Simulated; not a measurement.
## Map of one atom of the cell for hypothetical SiS2 (SiS2 type, space group Ibam)

hypothetical SiS2 (SiS2 type, space group Ibam)

```
SiS2
1.0
   -3.18287     5.56346     2.79635
    3.18287    -5.56346     2.79635
    3.18287     5.56346    -2.79635
S Si
4 2
Direct
  0.89640   0.81848   0.71488
  0.39640   0.68152   0.07792
  0.60360   0.31848   0.92208
  0.10360   0.18152   0.28512
  0.75000   0.75000   0.00000
  0.25000   0.25000   0.00000
```

In this cell atom 2 (S, nearest neighbour Si at 2.149 Å; its periodic images, 5.6 Å or more away, move with it) is moved by u·(1.000, 0.000, 0.000) + v·(0.000, 0.000, 1.000); the rest is frozen.

Method: PBE (plane waves to 420 eV, PAW, scalar-relativistic). k mesh 6×6×6 (Γ-centred), Fermi-Dirac smearing 0.05 eV. Energies are smeared free energies. Points where atoms come too close for the PAW data are left out (x in tables, blank in figures). Fu and Fv are the components of the force on the atom. SiS2 was relaxed with its symmetry unable to fall. This cell has the chain structure of known SiS2, but PBE without a dispersion correction lets the chains drift apart, so its volume is far too large and it is labelled hypothetical. The zero of ΔE is the undisplaced structure. Axes are in Å.

ΔE (eV/cell), with u across and v down:

```csv
v \ u,-0.710,-0.355,0.000,0.355,0.710
-0.710,x,x,2.687,1.705,2.421
-0.355,x,2.208,0.696,0.854,1.993
0.000,2.431,0.660,0.000,0.558,1.849
0.355,x,2.208,0.696,0.854,1.993
0.710,x,x,2.687,1.705,2.421
```

Fu (eV/Å), with u across and v down:

| v \ u | -0.710 | -0.355 | 0.000 | 0.355 | 0.710 |
|---|---|---|---|---|---|
| -0.710 | x | x | 6.59 | -0.31 | -3.17 |
| -0.355 | x | 6.79 | 1.69 | -2.21 | -3.87 |
| 0.000 | 5.81 | 3.69 | 0.00 | -2.89 | -4.12 |
| 0.355 | x | 6.79 | 1.69 | -2.21 | -3.87 |
| 0.710 | x | x | 6.59 | -0.31 | -3.17 |

Key numbers:

| Item | Result |
|---|---|
| Lowest place on the grid | u = 0.000 Å, v = 0.000 Å (0 meV/cell) |

(For displaced atoms, the force is minus the slope of the energy, and its curvature is a force constant, which sets phonon frequencies.)
